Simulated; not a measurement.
# Cs₃InF₆ in 5 trial structures

Cs₃InF₆ was placed in 5 structures, taken from a database of computed structures, borrowed from other compounds or built from prototypes, and relaxed with PBEsol and then r2SCAN+rVV10, symmetry kept. Energies are static, from a final single point; gaps are the least over its mesh and special points. Computed values for non-magnetic cells; some structures come from databases, others from prototypes and may be hypothetical.

| start | ends in | volume (Å³/atom) | energy, r2SCAN+rVV10 (meV/atom) | gap, r2SCAN+rVV10 (eV) | shaken (PBEsol) |
| --- | --- | --- | --- | --- | --- |
| Sm3AuO6 type (No. 2) | P2/m | 20.89 | 140 | 3.24 | not tested |
| Na3AlF6 type (No. 148) | R-3 | 22.05 | 0 | 6.21 | not tested |
| Na3YCl6 type (No. 148) | R-3 | 22.05 | 0 | 6.21 | not tested |
| database cell Fm-3m (10 atoms) | Fm-3m | 22.44 | 20 | 6.00 | not tested |
| Na3GdBr6 type (No. 146) | R-3 | 22.05 | 0 | 6.21 | not tested |

Energies count from the lowest cell; the last column tells what a randomly displaced small cell does when relaxed without symmetry, which tests only the distortions that fit it.

Of the symmetric cells the lowest is the one started from Na3AlF6 type (No. 148), which ends in R-3 (No. 148), 20 meV an atom below the next (database cell Fm-3m (10 atoms)). Other structures, not tried here, could lie lower.

The start from Na3YCl6 type (No. 148), Na3GdBr6 type (No. 146) relaxes into the same structure as Na3AlF6 type (No. 148).

The cells in order of energy (the first three):
- Na3AlF6 type (No. 148): R-3, 22.05 Å³ an atom. Around Cs lie 6 F at 2.85 Å; around Cs lie 6 F at 2.96–3.18 Å; around In lie 6 F at 2.08 Å; around F lie 1 In at 2.08 Å and 3 Cs at 2.85–3.18 Å.
- database cell Fm-3m (10 atoms): Fm-3m, 22.44 Å³ an atom. Around Cs lie 12 F at 3.43 Å; around Cs lie 6 F at 2.75 Å; around In lie 6 F at 2.07 Å; around F lie 1 In at 2.07 Å and 5 Cs at 2.75–3.43 Å.
- Sm3AuO6 type (No. 2): P2/m, 20.89 Å³ an atom. Cs is surrounded by 9 F at 2.96–3.37 Å; Cs is surrounded by 6 F at 2.84–2.88 Å; In is surrounded by 6 F at 2.00–2.18 Å; F is surrounded by 1 In at 2.00 Å and 4 F at 2.93–3.00 Å and 4 Cs at 3.21–3.37 Å; F is surrounded by 6 Cs at 2.84–3.00 Å and 1 F at 2.93 Å; F is surrounded by 2 In at 2.18 Å and 5 F at 2.52–3.00 Å and 2 Cs at 2.88–3.15 Å.

The lowest symmetric cell:
```yaml
crystal:
  lattice:
    - [3.46975, 2.00326, 5.28630]
    - [-3.46975, 2.00326, 5.28630]
    - [0.00000, -4.00652, 5.28630]
  atoms:
    - { symbol: Cs, position: [0.00000, 0.00000, 0.00000] }
    - { symbol: Cs, position: [0.74497, 0.74497, 0.74497] }
    - { symbol: Cs, position: [0.25503, 0.25503, 0.25503] }
    - { symbol: In, position: [0.50000, 0.50000, 0.50000] }
    - { symbol: F, position: [0.69253, 0.21253, 0.36780] }
    - { symbol: F, position: [0.63220, 0.30747, 0.78747] }
    - { symbol: F, position: [0.78747, 0.63220, 0.30747] }
    - { symbol: F, position: [0.21253, 0.36780, 0.69253] }
    - { symbol: F, position: [0.36780, 0.69253, 0.21253] }
    - { symbol: F, position: [0.30747, 0.78747, 0.63220] }
```

Spin-orbit coupling is left out, which matters wherever the heavy atoms make up the band edges.

Wall time of the runs with 10 atoms in the input, where recorded: r2SCAN+rVV10 single point (5 runs), 12 to 37 s each; PBEsol relaxation (4 runs), 6.2 to 67 s each; r2SCAN+rVV10 relaxation (5 runs), 32 s to 5 min each. They ran on 4 threads of Arm Neoverse V1 or Arm Neoverse V2. Launch command: `dft run input.yaml --threads 4 --pin off --max-ram 4608MiB --backend cpu --events-out ev --progress --plain --runs-dir out`. This isn't a like-for-like benchmark. The hosts were shared with other jobs. The program was a development build.
